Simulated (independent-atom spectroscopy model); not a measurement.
## X-ray reflectivity of CeO₂ / Pt / Ga₂O₃ / Ir / GaN

Simulated: specular X-ray reflectivity by Parratt recursion with Névot-Croce roughness and Henke factors; no beam divergence or background; θ is the grazing angle of incidence, not 2θ. Photon energy 17479.3 eV; layers from the top.

```
layer  density (g/cm³)  thickness (nm)  roughness of its top (nm)
 CeO₂             6.54              49                        0.5
   Pt            21.39            7.82                       0.99
Ga₂O₃             5.54            25.6                       0.32
   Ir            22.25             2.3                       0.25
  GaN             6.15       substrate                       0.65
```

```tsv
θ (°)	log₁₀ R
0.06	-0.01
0.07	-0.02
0.08	-0.02
0.09	-0.02
0.1	-0.03
0.11	-0.03
0.12	-0.04
0.13	-0.05
0.14	-0.06
0.15	-0.09
0.16	-0.33
0.17	-0.39
0.18	-0.69
0.19	-0.49
0.2	-0.85
0.21	-0.39
0.22	-0.77
0.23	-0.51
0.24	-0.51
0.25	-0.79
0.26	-0.53
0.27	-0.55
0.28	-0.93
0.29	-0.94
0.3	-0.89
0.31	-1.03
0.32	-0.99
0.33	-1.13
0.34	-2.88
0.35	-2.81
0.36	-1.77
0.37	-1.67
0.38	-2.20
0.39	-1.73
0.4	-1.88
0.41	-1.48
0.42	-2.03
0.43	-2.61
0.44	-3.25
0.45	-1.70
0.46	-1.67
0.47	-1.72
0.48	-1.77
0.49	-2.91
0.5	-2.98
0.51	-2.60
0.52	-1.91
0.53	-2.09
0.54	-2.16
0.55	-2.26
```

The reflectivity stays below one half from 0.16° on. Away from its ends the grid shows 11 minima deeper than 0.02 in log₁₀ R, and log₁₀ R is -2.3 at 0.55°. Above the critical angle this step would barely resolve the fastest fringes.
